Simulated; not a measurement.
Cr₃Si:
```
CELL_PARAMETERS angstrom
      4.47972     0.00000     0.00000
      0.00000     4.47972     0.00000
      0.00000     0.00000     4.47972
ATOMIC_POSITIONS crystal
  Si 0.00000 0.00000 0.00000
  Si 0.50000 0.50000 0.50000
  Cr 0.00000 0.50000 0.25000
  Cr 0.00000 0.50000 0.75000
  Cr 0.25000 0.00000 0.50000
  Cr 0.75000 0.00000 0.50000
  Cr 0.50000 0.75000 0.00000
  Cr 0.50000 0.25000 0.00000
```

Relaxed with r²SCAN.

Task: Decompose the optical modes at the zone centre into irreducible representations, and say which are infrared and Raman allowed.

Result: Point group m-3m: Γ_opt = A2g + Eg + T1g + 2T1u + T2g + 2T2u. Infrared: T1u. Raman: Eg, T2g.

Task: Assign frequencies (DFPT, r²SCAN in a plane-wave PAW code).

Result: T1u 222, T2u 228, A2g 278, T1g 291, Eg 300, T2g 312, T1u 403, T2u 429 cm⁻¹.

Space group Pm-3n (A15 (Cr3Si type)). The cell was relaxed with r²SCAN under the symmetry of its start; of distortions, only those at the zone centre were tested. The workflow began spin-polarised and lost its moments. As this level gives no gap, phonon frequencies hold no LO–TO term and depend on the k-mesh and smearing (Fermi–Dirac, 0.1 eV here).

Potentials: the later of the program's two PAW sets.
